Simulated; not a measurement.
MgAlNO in space group P3m1 (No. 156; Al on 1b, Mg on 1c, O on 1b, N on 1c) at seven volumes, plane-wave PAW PBEsol, shape and atoms relaxed at each. One row is withheld.

```csv
V (Å³/atom),P (GPa),gap on the k-mesh (eV)
10.126,17.45,4.01
10.460,10.78,3.77
10.794,?,?
11.128,-0.01,3.30
11.462,-4.32,3.08
11.796,-8.05,2.88
12.129,-11.25,2.69
```

Fit the shown pressures and predict the withheld one.

Third-order Birch–Murnaghan: P = (3/2)B₀(x^(7/2) − x^(5/2))[1 + (3/4)(B′ − 4)(x − 1)] with x = (V₀/V)^(2/3). Least squares on the six rows gives V₀ = 11.128 Å³/atom, B₀ = 154.3 GPa, B′ = 3.86. At V = 10.794, x = 1.0205 and P = 4.99 GPa. The run itself gave 5.00 GPa.

Do the same for the gap.

A parabola in y = ln(V/V₀) gives E_g = 3.30 + (-7.3)y + (3)y² eV; at y = -0.0305 that is 3.53 eV. The run gave 3.52 eV.

The start of the workflow was typed in or built on a structure type; neither database checked (COD, Materials Project) lists it. Its standing as an ambient phase is unchecked. The PBEsol relaxation kept the symmetry of its start; whether a distortion lowers the energy is not shown. The volume moved by -22 % from the start of the relaxation.

Potentials: the earlier of the program's two PAW sets. The files were generated under PBE; for other functionals the program regenerates the frozen cores, and for LDA and PBEsol the local potential too.
